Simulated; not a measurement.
Relaxed-ion elastic tensor of Ru (fcc (Cu type), Fm-3m) in GPa (Voigt order), plane-wave PAW r²SCAN+D4; density 12.45 g/cm³, 13.48 Å³ per atom.

```
515  249  249  0.0  0.0  0.0
249  515  249  0.0  0.0  0.0
249  249  515  0.0  0.0  0.0
0.0  0.0  0.0  269  0.0  0.0
0.0  0.0  0.0  0.0  269  0.0
0.0  0.0  0.0  0.0  0.0  269
```

Q: Is the crystal mechanically stable?

A: Yes: the smallest eigenvalue of C is 266 GPa.

Q: Work out the Voigt, Reuss and Hill averages.

A: K_V = 338, K_R = 338, K_H = 338; G_V = 215, G_R = 191, G_H = 203 GPa.

Q: Give Young's modulus, Poisson's ratio, Pugh's ratio and the universal anisotropy index.

A: E = 9KG/(3K + G) = 507 GPa; ν = 0.25; K/G = 1.66 (near the Pugh limit of 1.75, no verdict); A_U = 5G_V/G_R + K_V/K_R − 6 = 0.62.

Q: Estimate the sound speeds and the Debye temperature.

A: v_l = √((K + 4G/3)/ρ) = 6990 m/s, v_t = √(G/ρ) = 4040 m/s, mean 4480 m/s; Θ = (h/k)(3n/4πV)^(1/3) v_m = 561 K.

Q: Give the Zener ratio and Young's modulus along [100], [110] and [111].

A: A = 2C44/(C11 − C12) = 2.03; 1/E = S11 − 2(S11 − S12 − S44/2)Γ with Γ = 0, 1/4, 1/3 gives 353, 531, 638 GPa.

Q: Solve the Christoffel equation for the three sound speeds along [100], [110], [111].

A: Eigenvalues of C_ijkl n_j n_l equal ρv². In km/s, slowest first: [100] 4.65, 4.65, 6.43; [110] 3.27, 4.65, 7.23; [111] 3.79, 3.79, 7.48.

The workflow started from an entry of the Crystallography Open Database (COD), which files this formula under 2 space groups. It is not the phase usual at ambient conditions (space group No. 194). The r²SCAN+D4 relaxation kept the symmetry of its start; whether a distortion lowers the energy is not shown. No spin polarisation was allowed. The pairwise dispersion correction was not fitted to metals. As this level gives no gap, shear constants depend on the k-mesh and smearing (Fermi–Dirac, 0.1 eV here). On the denser mesh and wider smearing of the elastic run this cell carries a stress of 0.3 GPa.

Potentials: the later of the program's two PAW sets.
